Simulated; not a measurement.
AlMo2C:
```
AlMo2C
1.0
    2.99650     0.00000     0.00000
   -1.49825     2.59505     0.00000
    0.00000     0.00000    13.39945
Al Mo C
2 4 2
Cartesian
  1.49825   0.86502   3.34986
  0.00000   1.73003  10.04959
  1.49825   0.86502  12.20646
  0.00000   1.73003   1.19300
  0.00000   1.73003   5.50673
  1.49825   0.86502   7.89273
  0.00000   0.00000   0.00000
  0.00000   0.00000   6.69973
```

Relaxed with PBEsol. Special points in fractions of this cell's reciprocal vectors: Γ (0.000, 0.000, 0.000); M (0.500, 0.000, 0.000); K (0.333, 0.333, 0.000); A (0.000, 0.000, 0.500); L (0.500, 0.000, 0.500); H (0.333, 0.333, 0.500).

Problem. List the band energies nearest the Fermi level at these points for DFT-PBEsol with PAW potentials.

Solution. In eV from the Fermi level; about four levels below and three above (degenerate sets whole), none deeper than 8.9 eV; points with the same levels are listed once.

| k | below | above |
|---|---|---|
| Γ | -0.23 -0.23 -0.14 -0.14 | 0.80 0.80 0.91 0.91 |
| M | -3.90 -3.23 -2.12 -2.07 | 0.19 0.38 0.70 |
| K | -2.54 -2.32 -2.32 -1.45 | 0.46 0.46 0.69 0.69 |
| A | -0.19 -0.19 -0.19 -0.19 | 0.86 0.86 0.86 0.86 |
| L | -3.60 -3.60 -2.08 -2.08 | 0.52 0.52 0.53 0.53 |
| H | -2.23 -2.23 -1.97 -1.97 | 0.36 0.36 0.86 0.86 |

Space group P6_3/mmc. The start of the workflow was typed in or built on a structure type; neither database checked (COD, Materials Project) lists it. Its standing as an ambient phase is unchecked. The PBEsol relaxation kept the symmetry of its start; its stability against distortions is not shown here. No spin polarisation was allowed. Spin–orbit coupling is left out wherever it is not named.

Potentials: the earlier of the program's two PAW sets. The files were generated under PBE; for other functionals the program regenerates the frozen cores, and for LDA and PBEsol the local potential too.
